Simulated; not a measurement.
# How far is this Ta₂Al₃N₅ from the hull?

Method: DFT PBE, scalar-relativistic, plane waves, PAW. All cells share a 420 eV cutoff and Γ-centred k meshes spaced at most about 0.3 Å⁻¹ (about 0.25 or finer for metals, 2π included). No spin polarisation.

The zero of energy is the elements' standard structures at the same level (N₂ as a molecule); no fitted shifts are applied.

All energies are static (0 K, no zero-point motion). These runs have no spin–orbit coupling, which can matter for Ta.

The competitors are the elements and 11 reference phases of this chemical system (from databases or known types, among them AlN, Ta2Al, Ta2N, Ta3N, Ta3N5, Ta4N3, Ta4N5, Ta5Al3), relaxed at the same level; other known phases may be missing.

The candidate was reached from: Ta and Al ordered on rock salt sites.

```yaml
crystal:
  lattice:
    - [1.45048, 0.83744, 12.88657]
    - [-1.45048, 0.83744, 12.88657]
    - [0.00000, -1.67487, 12.88657]
  atoms:
    - { symbol: Ta, position: [0.59852, 0.59852, 0.59852] }
    - { symbol: Ta, position: [0.40148, 0.40148, 0.40148] }
    - { symbol: Al, position: [0.00000, 0.00000, 0.00000] }
    - { symbol: Al, position: [0.19712, 0.19712, 0.19712] }
    - { symbol: Al, position: [0.80288, 0.80288, 0.80288] }
    - { symbol: N, position: [0.30388, 0.30388, 0.30388] }
    - { symbol: N, position: [0.89311, 0.89311, 0.89311] }
    - { symbol: N, position: [0.50000, 0.50000, 0.50000] }
    - { symbol: N, position: [0.10689, 0.10689, 0.10689] }
    - { symbol: N, position: [0.69612, 0.69612, 0.69612] }
```

Q: Is it stable, and against what?

A: Not stable. Its formation energy is -1.028 eV/atom. The lowest competing mixture at this composition is this:

```tsv
phase	space group	source	share of atoms	ΔE_f (eV/atom)
AlN	P6_3mc (No. 186)	COD	0.6000	-1.368
TaN	P-62m (No. 189)	Materials Project	0.4000	-1.164
```

The mixture lies at -1.286 eV/atom, and the candidate lies 0.26 eV/atom above it. The candidate matches no cell in the subsets of the Crystallography Open Database and the Materials Project at hand. The margin is far too high for a likely synthesis.
